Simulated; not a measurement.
Ca$_{2}$BeN$_{2}$ in space group I4/mmm (No. 139; Ca on 4e, Be on 2a, N on 4e) at seven volumes, plane-wave PAW PBE, shape and atoms relaxed at each. One row is withheld.

```tsv
V (Å³/atom)	P (GPa)	gap on the k-mesh (eV)
13.330	9.79	1.16
13.770	6.00	1.12
14.209	2.76	1.08
14.649	-0.01	1.03
15.088	-2.37	0.98
15.528	?	?
15.967	-6.07	0.89
```

Problem. Fit the shown pressures and predict the withheld one.

Solution. Third-order Birch–Murnaghan: P = (3/2)B₀(x^(7/2) − x^(5/2))[1 + (3/4)(B′ − 4)(x − 1)] with x = (V₀/V)^(2/3). Least squares on the six rows gives V₀ = 14.648 Å³/atom, B₀ = 84.81 GPa, B′ = 4.30. At V = 15.528, x = 0.9619 and P = -4.37 GPa. The run itself gave -4.38 GPa.

Problem. Do the same for the gap.

Solution. A parabola in y = ln(V/V₀) gives E_g = 1.03 + (-1.5)y + (-1)y² eV; at y = 0.0583 that is 0.94 eV. The run gave 0.94 eV.

The start of the workflow was typed in or built on a structure type; neither database checked (COD, Materials Project) lists it. Its standing as an ambient phase is unchecked. Symmetry was held in the PBE relaxation; whether a distortion lowers the energy is not shown.

Potentials: the earlier of the program's two PAW sets.
